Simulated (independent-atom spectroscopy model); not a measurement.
## YbCu₄Au: electron backscattering and penetration

Material: YbCu₄Au, density 11.753 g/cm³ (from a DFT-relaxed cell). Simulated by single-scattering Monte Carlo in a thick homogeneous target (6000 tracks per energy, so values carry statistical noise): Dirac partial-wave elastic cross sections of free atoms and continuous slowing down by the Joy-Luo formula, without straggling or secondary electrons. Tracks are followed down to 3 % of the beam energy or 100 eV, whichever is larger.

Beam tilt 0° from the normal.

```
beam (keV)  backscatter coefficient  mean exit energy / beam energy  depth holding 99 % of tracks (nm)  median deposition depth (nm)  radius holding 90 % of exits (nm)
        20                     0.41                            0.74                                810                           240                                440
        25                     0.40                            0.74                               1200                           350                                620
        50                     0.42                            0.74                               3500                          1000                               2000
```

Run: 2.7 s of CPU time on 1 thread of Intel(R) Xeon(R) Processor @ 2.60GHz (shared host), peak memory 0.87 GiB.
